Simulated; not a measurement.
LiPS3 in space group C2/m (No. 12; Pearson symbol mS20) under volume change, r²SCAN (plane waves, PAW), shape and atoms relaxed at each volume.

| V (Å³/atom) | E − E(relaxed) (meV/atom) | P (GPa) | gap on the k-mesh (eV) |
|---|---|---|---|
| 19.335 | 12.5 | 2.38 | 2.09 |
| 19.972 | 5.1 | 1.39 | 2.10 |
| 20.610 | 1.2 | 0.61 | 2.12 |
| 21.247 | 0.0 | 0.00 | 2.14 |
| 21.884 | 1.0 | -0.46 | 2.16 |
| 22.522 | 3.5 | -0.79 | 2.17 |
| 23.159 | 7.0 | -1.00 | 2.17 |

What does a third-order Birch–Murnaghan fit give for V₀, B₀ and B′?

V₀ = 21.25 Å³/atom, B₀ = 17.2 GPa, B′ = 8.5.

How does the gap respond to pressure near equilibrium?

dE_g/d ln V ≈ 0.5 eV, so dE_g/dP = −(dE_g/d ln V)/B₀ ≈ -28 meV/GPa (for the gap sampled on this mesh).

The workflow started from an entry of the Crystallography Open Database (COD). Whether it is the stable phase at ambient conditions was not checked. The cell was relaxed with r²SCAN under the symmetry of its start; its stability against distortions is not shown here.

Potentials: the later of the program's two PAW sets.
